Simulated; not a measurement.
The relaxed structure here is a generated cell of WS2: the first start was made by placing the elements on the sites of a structure type, and the end was not matched to a known phase here, so it may be hypothetical. Known forms of WS2 include space group No. 194.

One stationary structure of WS2. Space group Pnnm (No. 58), AFLOW prototype AB2_oP6_58_a_g (as in Fe2C). These are r2SCAN (plane waves to 500 eV, PAW, scalar-relativistic) values and carry that method's errors.

```xyz
6
Lattice="5.4118 0.0000 0.0000 0.0000 5.9947 0.0000 0.0000 0.0000 3.1910" Properties=species:S:1:pos:R:3 pbc="T T T"
W      2.7059     2.9973     1.5955
W      0.0000     0.0000     0.0000
S      3.8832     5.0680     1.5955
S      1.1773     3.9241     0.0000
S      4.2345     2.0706     0.0000
S      1.5286     0.9267     1.5955
```

| Item | Result |
|---|---|
| Volume per atom | 17.25 Å³ |
| Band gap | no gap (metallic) |
| Density of states at the Fermi level | about 0.48 states/eV/atom (0.05 eV Fermi–Dirac broadening, 9×8×15 k-mesh) |
| Shortest distances | S–W 2.38 Å; S–S 3.00 Å; W–W 3.19 Å |
| k-mesh | 9×8×15 |

Band energies at high-symmetry points (eV from the Fermi level; labels of this space group; no spin-orbit coupling), from −5 eV up to 2.5 eV:

```json
[
 {"point": "Γ", "energies": "-4.33 -4.04 -4.01 -3.44 -2.42 -2.13 -1.34 -0.85 -0.67 -0.64 -0.50 -0.13 0.16 1.26"},
 {"point": "X", "energies": "-4.92 -4.92 -4.07 -4.07 -1.85 -1.85 -1.83 -1.83 -1.47 -1.47 1.26 1.26 1.58 1.58"},
 {"point": "S", "energies": "-4.52 -4.52 -4.19 -4.19 -3.92 -3.92 -3.08 -3.08 -2.17 -2.17 -1.13 -1.13 0.05 0.05 2.24 2.24"},
 {"point": "Y", "energies": "-4.87 -4.87 -3.94 -3.94 -2.09 -2.09 -2.02 -2.02 -1.08 -1.08 1.26 1.26 1.50 1.50"},
 {"point": "Z", "energies": "-4.84 -4.84 -4.39 -4.39 -2.73 -2.73 0.09 0.09 1.53 1.53"},
 {"point": "U", "energies": "-4.64 -4.64 -3.90 -3.90 -1.23 -1.23 -1.05 -1.05 0.22 0.22"},
 {"point": "R", "energies": "-2.67 -2.67 -2.45 -2.45 -0.29 -0.29 0.48 0.48"},
 {"point": "T", "energies": "-4.82 -4.82 -4.15 -4.15 -3.32 -3.32 -3.05 -3.05 -1.64 -1.64 1.50 1.50"}
]
```

No spin polarisation in the result.

The run could not lose the symmetry of its start; a randomly shaken copy of 12 atoms returns to this structure.
